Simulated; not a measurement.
How far is this Mg₇O from the hull?

Computed with DFT PBE, scalar-relativistic, plane waves, PAW. Settings: cutoff 420 eV, Γ-centred meshes spaced at most about 0.3 Å⁻¹, and about 0.25 Å⁻¹ or finer for metals (2π included), Gaussian smearing. No spin polarisation.

The zero of energy is the elements' standard structures at the same level (O₂ as a molecule); no fitted shifts are applied.

Temperature and zero-point effects are left out.

The competitors are the elements and 2 reference phases of this chemical system (from databases or known types: MgO, MgO2), relaxed at the same level; other known phases may be missing.

The candidate was reached from: random cell.

```xyz
8
Lattice="-3.6012 3.6012 3.6012 3.6012 -3.6012 3.6012 3.6012 3.6012 -3.6012" Properties=species:S:1:pos:R:3 pbc="T T T"
Mg    3.6012    0.0000    0.0000
Mg    0.0000    3.6012    0.0000
Mg    0.0000    0.0000    3.6012
Mg    1.1622    1.1622    1.1622
Mg    2.4390    2.4390   -2.4390
Mg    2.4390   -2.4390    2.4390
Mg   -2.4390    2.4390    2.4390
O     0.0000    0.0000    0.0000
```

Question: Is it stable, and against what?

Answer: Not stable. Its formation energy is -0.276 eV/atom. The lowest competing mixture at this composition is this:

```
phase      space group             source  share of atoms  ΔE_f (eV/atom)
   Mg                -            element          0.7500         -0.0019
  MgO  Fm-3m (No. 225)  Materials Project          0.2500          -2.685
```

The lowest database cell of Mg (-0.0019) lies slightly below the reference, hence the non-zero entry.

The mixture lies at -0.673 eV/atom, and the candidate lies 0.40 eV/atom above it. The candidate matches no cell in the subsets of the Crystallography Open Database and the Materials Project at hand. A phase this far over the hull is unlikely to be made.
